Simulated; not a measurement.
**Calculated electric field gradients for Mg₆ZnCdO₈**

The cell is a Materials Project structure (computed, not necessarily an observed phase), taken as it stands.

Space group P4/mmm (No. 123); a = 4.3681, c = 8.6763 Å.

| site | Wyckoff | site symmetry | x | y | z |
| --- | --- | --- | --- | --- | --- |
| Mg1 | 1b | 4/mmm | 0.0000 | 0.0000 | 0.5000 |
| Mg2 | 1d | 4/mmm | 0.5000 | 0.5000 | 0.5000 |
| Mg3 | 4i | 2mm. | 0.0000 | 0.5000 | 0.2552 |
| Zn | 1a | 4/mmm | 0.0000 | 0.0000 | 0.0000 |
| Cd | 1c | 4/mmm | 0.5000 | 0.5000 | 0.0000 |
| O9 | 2g | 4mm | 0.0000 | 0.0000 | 0.2524 |
| O11 | 2h | 4mm | 0.5000 | 0.5000 | 0.2666 |
| O13 | 2f | mmm. | 0.0000 | 0.5000 | 0.0000 |
| O14 | 2e | mmm. | 0.0000 | 0.5000 | 0.5000 |

One atom of each set is listed.

Level of theory: DFT, r2SCAN, plane waves and PAW, scalar-relativistic, 500 eV cutoff, Γ-centred 5×5×3 k-points, Fermi–Dirac smearing 0.02 eV.

V_zz is the principal component of the electric field gradient with the largest magnitude, η = (V_xx − V_yy)/V_zz and C_Q = eQV_zz/h. ν_Q = 3|C_Q|/[2I(2I − 1)].

²⁵Mg: I = 5/2, Q = 199.4 mb; ⁶⁷Zn: I = 5/2, Q = 122.0 mb; 17O: I = 5/2, Q = -25.58 mb. Q values from Pyykkö, Mol. Phys. 116, 1328 (2018).

```csv
site,atoms,first shell,C_Q (MHz),η,ν_Q (MHz)
Mg1,1,6 O at 2.15–2.18 Å,-0.621,0.00,0.093
Mg2,1,6 O at 2.03–2.18 Å,-9.06,0.00,1.36
Mg3,4,6 O at 2.12–2.21 Å,-0.748,0.22,0.112
Zn,1,6 O at 2.18–2.19 Å,-1.70,0.00,0.255
O9,2,"5 Mg at 2.15–2.18 Å, 1 Zn at 2.19 Å",-1.09,0.00,0.164
O11,2,"5 Mg at 2.03–2.19 Å, 1 Cd at 2.31 Å",0.115,0.00,0.017
O13,2,"2 Zn at 2.18 Å, 2 Cd at 2.18 Å, 2 Mg at 2.21 Å",1.56,0.88,0.234
O14,2,6 Mg at 2.12–2.18 Å,-0.469,0.53,0.070
```

An axis of threefold or higher order runs through Mg1, Mg2, Zn, O9 and O11, so V_zz lies along it and η is zero.

Cd has no stable isotope with a ground-state quadrupole moment in the table, so these sites are left out.

At this cell the r2SCAN pressure is -6 GPa, so with r2SCAN the cell would shrink if it were relaxed. The entry's cell may itself be off. Without spin–orbit coupling (the program notes it for Cd) the gradients can shift by some per cent, and by up to a factor of two, as the program warns. With these PAW files V_zz is typically within 2 to 3 % of all-electron values, but misses above 10 % occur on Zn.

Run time: the run behind this (16 atoms in its input) needed 35 s on one thread of Arm Neoverse V1. Command: `dft run input.yaml --threads 1 --pin off --max-ram 2560MiB --backend cpu --events-out ev --progress --plain --runs-dir out`. The host was shared with other jobs. The program was a development build.
